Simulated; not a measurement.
Task: Band gap from LDA minus that from PBE (eV), each on its own relaxed cell (plane waves, PAW; no spin–orbit coupling, no Hubbard U), over 13 phases of the class «transition-metal oxides»: what sign and size do you expect?

Result: Mean -0.04 eV, median -0.04 eV, mean absolute 0.05 eV; eight in ten lie between -0.08 and 0.01 eV, and 15 % are above zero.

Some cases that may be named, with their rank among the 13 from the lowest: HfO2, fluorite -0.08 eV (rank 2); BaHfO3, cubic perovskite -0.05 eV (rank 6); TiO2, anatase -0.04 eV (rank 7); TiO2, rutile 0.00 eV (rank 11); BaZrO3, cubic perovskite 0.02 eV (rank 13).

The phases are those computed here (of each formula those with measured values and the lowest at some level), not a balanced benchmark, and neither functional is the truth. Pairs that end in unlike spin orders or unlike minima (c/a over 6 % apart, 30 % for weakly bound crystals), magnets with 4f shells, solids of gases and phases set aside for tests are left out.

Not the usual ambient phase: HfO2, fluorite. Unstable at this level: HfO2, fluorite with LDA; HfO2, fluorite with PBE; TiO2, rutile with PBE; BaZrO3, cubic perovskite with LDA; BaZrO3, cubic perovskite with PBE. All cells were relaxed under the symmetry of their starts (and spin orders); stability against distortions was not tested throughout. Named crystals with no word on spin ran without spin polarisation. Spin–orbit coupling is left out wherever it is not named.

Potentials: the later of the program's two PAW sets.

The program is a plane-wave DFT code.
